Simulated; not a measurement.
### Question
Each is relaxed and computed with an electronic-structure code at the PBEsol level (PAW). Which is the only metal?
(A) NaF, rock salt
(B) AlN, rock salt
(C) BN, rock salt
(D) LaSb, rock salt

### Answer
D, LaSb, rock salt. LaSb: metal; NaF: gap 6.20 eV (direct); BN: gap 1.28 eV (indirect); AlN: gap 4.55 eV (indirect). Constructed cells (a structure type filled with these elements, in neither database checked): BN, rock salt. Not the usual ambient phase: BN, rock salt; AlN, rock salt. Standing as an ambient phase not checked: LaSb, rock salt. Unstable at this level: BN, rock salt. All cells were relaxed under the symmetry of their starts (and spin orders); stability against distortions was not tested throughout. Spin–orbit coupling is left out wherever it is not named.

Potentials: the later of the program's two PAW sets.
